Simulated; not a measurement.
Ga$_{2}$S$_{3}$:
```cif
data_Ga8S12
_chemical_formula_sum 'Ga8 S12'
_space_group_name_H-M_alt 'Cc'
_space_group_IT_number 9
_space_group_name_Hall 'C -2yc'
_cell_length_a 11.43779
_cell_length_b 6.54993
_cell_length_c 7.12601
_cell_angle_alpha 90.000
_cell_angle_beta 121.096
_cell_angle_gamma 90.000
loop_
_atom_site_label
_atom_site_type_symbol
_atom_site_symmetry_multiplicity
_atom_site_Wyckoff_symbol
_atom_site_fract_x
_atom_site_fract_y
_atom_site_fract_z
_atom_site_occupancy
Ga1 Ga 4 a 0.29696 0.56478 0.38029 1
Ga2 Ga 4 a 0.45642 0.09774 0.37002 1
S1 S 4 a 0.15982 0.41405 0.49684 1
S2 S 4 a 0.32822 0.08891 0.98649 1
S3 S 4 a 0.49758 0.59178 0.01735 1
```
(The calculation used a cell of 10 atoms; values per cell refer to that cell.)

Relaxed with PBE in a plane-wave PAW code. Indices refer to the conventional cell of Cc, a = 11.4378 Å, b = 6.5499 Å, c = 7.1260 Å, α = 90.00°, β = 121.10°, γ = 90.00°.

Question: Simulate the powder diffraction pattern (Cu Kα, λ = 1.54184 Å; lines above 1 %) up to 2θ = 90°.

Answer: Simulated powder pattern, Cu Kα, λ = 1.54184 Å (kinematic, ideal powder, no thermal factors, no anomalous dispersion; the 30 strongest lines at most, above 1 %, up to 2θ = 90°):

| 2θ (°) | d (Å) | I/Imax (%) | hkl |
|---|---|---|---|
| 16.28 | 5.445 | 82 | (110) |
| 18.11 | 4.897 | 50 | (200) |
| 18.46 | 4.805 | 20 | (-1 1 1) |
| 24.85 | 3.583 | 9.6 | (111) |
| 25.19 | 3.536 | 21 | (-2 0 2) |
| 27.07 | 3.294 | 100 | (-3 1 1) |
| 27.23 | 3.275 | 45 | (020) |
| 29.16 | 3.063 | 27 | (-1 1 2) |
| 29.27 | 3.051 | 82 | (002) |
| 30.60 | 2.922 | 29 | (310) |
| 30.99 | 2.886 | 34 | (021) |
| 31.09 | 2.877 | 45 | (-3 1 2) |
| 31.92 | 2.804 | 15 | (-2 2 1) |
| 39.90 | 2.260 | 19 | (311) |
| 39.95 | 2.257 | 13 | (221) |
| 40.40 | 2.232 | 16 | (022) |
| 40.68 | 2.218 | 14 | (-3 1 3) |
| 47.72 | 1.906 | 37 | (-6 0 2) |
| 48.02 | 1.895 | 70 | (-3 3 1) |
| 52.42 | 1.745 | 34 | (312) |
| 53.00 | 1.728 | 34 | (023) |
| 53.38 | 1.716 | 35 | (-3 1 4) |
| 55.81 | 1.647 | 11 | (-6 2 2) |
| 56.36 | 1.632 | 14 | (600) |
| 56.94 | 1.617 | 24 | (331) |
| 57.54 | 1.602 | 18 | (-3 3 3) |
| 73.27 | 1.292 | 11 | (621) |
| 74.37 | 1.276 | 10 | (043) |
| 74.85 | 1.269 | 12 | (-6 2 5) |
| 89.18 | 1.098 | 11 | (-9 3 3) |

The first step of the workflow began from a Materials Project structure, measured or hypothetical; the Crystallography Open Database files this formula in space group No. 9, but the cells were not matched. Whether it is the stable phase at ambient conditions was not checked. The cell was relaxed with PBE under the symmetry of its start; whether a distortion lowers the energy is not shown.

Potentials: the later of the program's two PAW sets.
